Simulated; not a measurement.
An input:

Input:
```yaml
crystal:
  lattice:
    - [5.1161545312, 0.0, 0.0]
    - [0.0, 5.1792302941, 0.0]
    - [-0.8752883552, 0.0, 5.2267037572]
  atoms:
    - { symbol: Hf, position: [0.2761460411, 0.458007826, 0.708246667] }
    - { symbol: Hf, position: [0.7238539589, 0.541992174, 0.291753333] }
    - { symbol: Hf, position: [0.7238539589, 0.958007826, 0.791753333] }
    - { symbol: Hf, position: [0.2761460411, 0.041992174, 0.208246667] }
    - { symbol: O, position: [0.4481426885, 0.7424590504, 0.9783603098] }
    - { symbol: O, position: [0.5518573115, 0.2575409496, 0.0216396902] }
    - { symbol: O, position: [0.5518573115, 0.2424590504, 0.5216396902] }
    - { symbol: O, position: [0.4481426885, 0.7575409496, 0.4783603098] }
    - { symbol: O, position: [0.0693353045, 0.3324019759, 0.3451027591] }
    - { symbol: O, position: [0.9306646955, 0.6675980241, 0.6548972409] }
    - { symbol: O, position: [0.9306646955, 0.8324019759, 0.1548972409] }
    - { symbol: O, position: [0.0693353045, 0.1675980241, 0.8451027591] }
kpoints:
  mp_grid: { grid: [6, 6, 6] }
hamiltonian:
  xc: r2scan
  pseudopotentials: { paw: { folder: ./paw }, kind: paw }
scf:
  occupations: { method: gaussian, width: 0.01 }
relax:
  f_tol: 0.002
  max_steps: 60
  cell: { stress_tol: 0.03 }
output: { eigenvalues: true }
```

How many symmetry operations and irreducible k-points will the run report?

4 operations, 80 of 216 k-points.

With a cutoff of 500 eV, how many plane waves at Γ?

3539.

It took roughly 8 core-minutes on shared server cores.

Space group P2_1/c. The r²SCAN relaxation kept the symmetry of its start. The run is not spin-polarised. Spin–orbit coupling is left out wherever it is not named.

Potentials: the earlier of the program's two PAW sets. The files were generated under PBE; for other functionals the program regenerates the frozen cores, and for LDA and PBEsol the local potential too.

The program is a plane-wave DFT code.
